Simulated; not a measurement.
## Is this TePbS₄ stable against decomposition?

All numbers below come from an electronic-structure code, DFT PBE, scalar-relativistic, plane waves, PAW. All cells share a 420 eV cutoff and Γ-centred k meshes spaced about 0.3 Å⁻¹ or finer (0.25 for metals, 2π included). No spin polarisation.

The zero of energy is the elements' standard structures at the same level; no fitted shifts are applied.

Temperature and zero-point effects are left out. These runs have no spin–orbit coupling, which can matter for Pb and Te. The reference forms of S and Te are held partly by dispersion forces, which this level lacks.

The competitors are the elements and 4 reference phases of this chemical system (from databases or known types: PbS, PbS2, TePb, TePb2S), relaxed at the same level; other known phases may be missing.

The candidate was reached from: random cell.

Space group Amm2 (No. 38). a = 7.730 Å, b = 8.547 Å, c = 4.776 Å, α = 90.00°, β = 90.00°, γ = 90.00°
```json
{"atom": "Te", "site": "2b", "symmetry": "mm2", "x": "0.5000", "y": "0.0000", "z": "0.8269"}
{"atom": "Pb", "site": "2a", "symmetry": "mm2", "x": "0.0000", "y": "0.0000", "z": "0.5905"}
{"atom": "S", "site": "8f", "symmetry": "1", "x": "0.7509", "y": "0.2180", "z": "0.8277"}
```

The lowest competing mixture at this composition:

```json
{"phase": "Te", "space group": "-", "source": "element", "share of atoms": "0.1667", "ΔE_f (eV/atom)": "0.000"}
{"phase": "S", "space group": "-", "source": "element", "share of atoms": "0.5000", "ΔE_f (eV/atom)": "-0.0011"}
{"phase": "PbS", "space group": "Fm-3m (No. 225)", "source": "COD", "share of atoms": "0.3333", "ΔE_f (eV/atom)": "-0.550"}
```

The lowest database cell of S (-0.0011) lies slightly below the reference, hence the non-zero entry.

Task: What are the hull's energy here, the candidate's formation energy and its margin?

Result: The hull lies at -0.184 eV/atom, the weighted sum of the last column. The candidate has 0.058 eV/atom, which is 0.24 eV/atom above it. The margin is far too high for a likely synthesis.
